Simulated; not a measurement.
Monolayer WGe2P4 (MA2Z4 (prismatic core, outer Z over the empty site)-type, P-6m2 in the vacuum cell, 7 atoms) under equal strain ε along x and y, atoms relaxed, the unnamed program at the r²SCAN+D4 level (PAW). Strained cells keep size and symmetry, so buckling is not allowed; words on stability below refer to the unstrained layer.

| ε (%) | tension xx (N/m) |
|---|---|
| -4 | -13.21 |
| -2 | -6.18 |
| 0 | 0.00 |
| 2 | 5.40 |
| 4 | ? |

Fit the shown tensions and predict the withheld one.

A parabola gives σ = 0.01 + 289.7ε + (-1019)ε² N/m, whose slope estimates C11 + C12. At ε = 0.04 that is 9.97 N/m. The run itself gave 10.09 N/m.

The layer was typed in or built on a layer type; whether it exists free-standing was not checked. Symmetry was held in the r²SCAN+D4 relaxation; whether a distortion lowers the energy is not shown. No spin polarisation was allowed. Scalar-relativistic: spin–orbit coupling is off unless named, which matters more the heavier the elements.

Potentials: the later of the program's two PAW sets.
